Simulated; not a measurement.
C:
```cif
data_C8
_chemical_formula_sum 'C8'
_space_group_name_H-M_alt 'Fd-3m :1'
_space_group_IT_number 227
_space_group_name_Hall 'F 4d 2 3 -1d'
_cell_length_a 3.55365
_cell_length_b 3.55365
_cell_length_c 3.55365
_cell_angle_alpha 90.000
_cell_angle_beta 90.000
_cell_angle_gamma 90.000
loop_
_atom_site_label
_atom_site_type_symbol
_atom_site_symmetry_multiplicity
_atom_site_Wyckoff_symbol
_atom_site_fract_x
_atom_site_fract_y
_atom_site_fract_z
_atom_site_occupancy
C1 C 8 a 0.00000 0.00000 0.00000 1
```
(The calculation used a cell of 2 atoms; values per cell refer to that cell.)

Relaxed with PBEsol.

**Question.** Decompose the optical modes at the zone centre into irreducible representations, and say which are infrared and Raman allowed.

**Answer.** Point group m-3m: Γ_opt = T2g. Infrared: none. Raman: T2g.

**Question.** Assign frequencies (DFPT, plane-wave PAW PBEsol).

**Answer.** T2g 1305 cm⁻¹.

Symmetry was held in the PBEsol relaxation; phonons on a q-mesh show no instability.

Potentials: the earlier of the program's two PAW sets. The files were generated under PBE; for other functionals the program regenerates the frozen cores, and for LDA and PBEsol the local potential too.
